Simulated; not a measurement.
The relaxed structure here is a generated cell of PtSe2: the first start was made by a random draw of sites in a space group, and the end was not matched to a known phase here, so it may be hypothetical. Known forms of PtSe2 include space group No. 164.

The end point of a relaxation of PtSe₂. Space group P4/mmm (No. 123). Computed with PBE (plane waves to 420 eV, PAW, scalar-relativistic).

Space group P4/mmm (No. 123); a = 4.1891 Å, b = 4.1891 Å, c = 3.5244 Å, α = 90.00°, β = 90.00°, γ = 90.00°

```json
[
 {"atom": "Pt", "site": "1b", "symmetry": "4/mmm", "x": "0.0000", "y": "0.0000", "z": "0.5000"},
 {"atom": "Se", "site": "2f", "symmetry": "mmm.", "x": "0.0000", "y": "0.5000", "z": "0.0000"}
]
```

```yaml
volume_per_atom: 20.62 Å³
band_gap: zero (metallic)
Density of states at the Fermi level: about 0.49 states/eV/atom (0.05 eV Fermi–Dirac broadening, 11×11×13 k-mesh)
shortest_distances: Pt–Se 2.74 Å; Se–Se 2.96 Å; Pt–Pt 3.52 Å
k-mesh: 11×11×13
```

Band energies at high-symmetry points (eV from the Fermi level; labels of this space group; no spin-orbit coupling), from −5 eV up to 3.9 eV:

| point | energies |
|---|---|
| Γ | -4.06 -2.98 -2.98 -2.70 -2.55 -2.06 0.08 0.25 0.55 0.55 |
| X | -4.43 -4.08 -3.60 -2.95 -2.93 -2.52 -1.40 -1.38 -0.57 1.68 |
| M | -4.37 -4.37 -3.44 -2.63 -1.53 1.76 1.76 2.15 3.20 |
| Z | -2.49 -1.93 -0.79 -0.79 1.73 2.80 2.80 3.19 |
| R | -4.76 -3.15 -2.73 -2.52 -2.16 -2.04 -1.83 -1.72 1.95 |
| A | -4.45 -4.45 -3.13 -2.69 -2.16 -2.01 -2.01 -1.27 1.55 2.48 |

No spin polarisation in the result.

The run could not lower the symmetry of its start; a shaken copy of this end point relaxes with PBE to P222₁ (No. 17), 0.10 eV/atom lower.
